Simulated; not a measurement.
CsCaCl3:
```xyz
10
Lattice="-3.8243 3.8243 5.4100 3.8243 -3.8243 5.4100 3.8243 3.8243 -5.4100" Properties=species:S:1:pos:R:3 pbc="T T T"
Cs     0.0000     3.8243     2.7050
Cs     3.8243     0.0000     2.7050
Ca     0.0000     0.0000     0.0000
Ca     0.0000     0.0000     5.4100
Cl     1.8641     5.6884     0.0000
Cl     1.9602    -1.8641     5.4100
Cl     1.9602     1.8641     0.0000
Cl     1.8641     1.9602     5.4100
Cl     0.0000     0.0000     2.7050
Cl     0.0000     0.0000     8.1150
```

Relaxed with r²SCAN. Special points in fractions of this cell's reciprocal vectors: Γ (0.000, 0.000, 0.000); X (0.000, 0.000, 0.500); P (0.250, 0.250, 0.250); N (0.000, 0.500, 0.000); M (0.500, 0.500, -0.500); S (0.375, 0.625, -0.375); S0 (-0.375, 0.375, 0.375); R (-0.250, 0.250, 0.500); G (0.500, 0.500, -0.250).

List the band energies nearest the valence-band maximum at these points for r²SCAN (plane waves, PAW).

In eV from the valence-band maximum; about four levels below and three above (degenerate sets whole), none deeper than 8.9 eV; points with the same levels are listed once.

```tsv
k	below	above
Γ	-0.22 -0.22 -0.22 0.00 0.00 0.00	6.14 6.14 6.15
X	-0.64 -0.39 -0.39 -0.01	6.38 7.35 7.36 7.36 7.36
P	-0.56 -0.56 -0.22 -0.22	6.82 6.82 7.35 7.35
N	-0.30 -0.30 -0.27 -0.27	7.02 7.02 7.04 7.04 7.04 7.04
M	-0.65 -0.65 -0.39 -0.39 -0.01	6.38 7.32 7.32
S	-0.53 -0.42 -0.40 -0.11	6.61 7.17 7.18
R	-0.56 -0.56 -0.22 -0.22	6.82 6.82 7.35
```

Space group I4/mcm (nearly cubic perovskite). The first step of the workflow began from a Materials Project structure, measured or hypothetical; the Crystallography Open Database copy checked does not list it. Whether it is the stable phase at ambient conditions was not checked. The cell lies within 0.15 Å of space group Pm-3m (cubic perovskite), so the lower symmetry may be a remainder of the relaxation. Symmetry was held in the r²SCAN relaxation; whether a distortion lowers the energy is not shown. Scalar-relativistic: spin–orbit coupling is off unless named, which matters more the heavier the elements.

Potentials: the later of the program's two PAW sets.
